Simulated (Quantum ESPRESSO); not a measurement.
## How field gradients follow strain in AlN (F-43m)

```
CELL_PARAMETERS angstrom
      0.00000     2.18399     2.18399
      2.18399     0.00000     2.18399
      2.18399     2.18399     0.00000
ATOMIC_POSITIONS crystal
  Al 0.00000 0.00000 0.00000
  N  0.75000 0.75000 0.75000
```
The cell was made here from a computed Materials Project entry: atoms relaxed in the unchanged cell (PBE without dispersion, pw.x of a modified build of Quantum ESPRESSO, symmetry kept). The parent is AlN in F-43m. Stability against distortions was not tested.

The last row's change in full: strained by +2 % along the cube axis and by -1 % across it, atoms relaxed (PBE, pw.x of Quantum ESPRESSO); the other rows go along the same path.

Method: field gradients by the PAW reconstruction of the field gradient on a scalar-relativistic PBE ground state (Quantum ESPRESSO, JTH datasets), 25 Ha, k-mesh 9×9×9 through Γ. Values are those of the named site's first atom. Cores are frozen. Against all-electron runs on small test molecules, this scheme's |Vzz| missed by −7 % on Al, under 1 % on N. Static lattice: thermal averaging is not included.

| axial strain (%) | Vzz Al (a.u.) | Vzz N (a.u.) |
|---|---|---|
| -2 | 0.032 | -0.021 |
| -1 | 0.016 | -0.011 |
| 0 | 0.000 | 0.000 |
| +1 | -0.016 | 0.012 |
| +2 | -0.031 | 0.025 |

As single numbers, gradients under 0.02 a.u. lie near what cutoff and mesh leave (some 0.003 a.u. in our sweeps); these rows share cutoff and mesh counts, so their differences are steadier.
